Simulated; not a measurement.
Values for one crystal, relaxed and computed with r²SCAN in a plane-wave PAW code; other levels are named.

```yaml
volume_per_atom: 15.66 Å³
electronic_character: metallic (no gap)
Density of states at the Fermi level: 0.35 states/eV per atom (mean over ±0.08 eV)
Formation energy from the elements (no fitted shifts): -0.35 eV/atom
```

**Question.** Pick the material that matches.
A) LaGa6, P4/nbm (La on 2c, Ga on 4g, Ga on 8m)
B) GaCu3, P6_3/mmc (Ga on 2d, Cu on 6h)
C) LaGa2Pd2, P4/nmm (Pearson symbol tP10)
D) HfGa5Co, P4/mmm (Hf on 1a, Ga on 4i, Ga on 1c, Co on 1b)

**Answer.** D, HfGa5Co, P4/mmm (Hf on 1a, Ga on 4i, Ga on 1c, Co on 1b)

The workflow started from a Materials Project entry (that database holds measured and hypothetical structures alike); the Crystallography Open Database copy checked does not list it. Whether it is the stable phase at ambient conditions was not checked. Symmetry was held in the r²SCAN relaxation; its stability against distortions is not shown here. No spin polarisation was allowed. The references are the lowest solids computed at this level, not always the standard phases. Scalar-relativistic: spin–orbit coupling is off unless named, which matters more the heavier the elements.

Potentials: the later of the program's two PAW sets.
